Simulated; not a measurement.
With DFT-PBEsol with PAW potentials, AlGa3N4 in the trigonal phase (P3m1; Pearson symbol hP8) relaxes to a = 3.165 Å, c = 10.283 Å. Ga on 1c has 4 nearest neighbours from 1.94 Å (tetrahedral); N on 1c has 4 nearest neighbours from 1.94 Å (tetrahedral); Ga on 1a has 4 nearest neighbours from 1.94 Å (tetrahedral); N on 1a has 4 nearest neighbours from 1.94 Å (tetrahedral). Its formation energy from the elements is -0.79 eV/atom, with no fitted shifts.

It is gapped at this level: 2.29 eV (direct). The valence maximum lies at Γ and the conduction minimum at Γ. HSE06 on the same cell gives 3.63 eV. Gap from PBEsol with spin–orbit coupling: 2.28 eV. The electron mass is 0.20 mₑ (isotropic).

An equation-of-state fit gives a bulk modulus of 192 GPa. The relaxed-ion elastic constants in GPa are C11 = 352, C12 = 130, C13 = 95.2, C14 = -1.0, C33 = 381, C44 = 94.2. The elastic constants imply a Debye temperature near 665 K. Perturbation theory gives ε∞ = 5.45 (xx = yy), 5.62 (zz). Letting the ions move raises it to ε0 = 9.58 (xx = yy), 10.7 (zz). Born charges are Ga +2.58 to +2.68, N -2.71 to -2.60, Al +2.67 e. The phonon dispersion is stable (no imaginary branch). Without the LO–TO term the highest mode at Γ lies at 756 cm⁻¹.

The start of the workflow was typed in or built on a structure type; neither database checked (COD, Materials Project) lists it. Whether it is the stable phase at ambient conditions was not checked. The cell was relaxed with PBEsol under the symmetry of its start. The references are the lowest solids computed at this level, not always the standard phases (solids in place of the gases). Spin–orbit coupling is left out wherever it is not named.

Potentials: the earlier of the program's two PAW sets. The files were generated under PBE; for other functionals the program regenerates the frozen cores, and for LDA and PBEsol the local potential too.
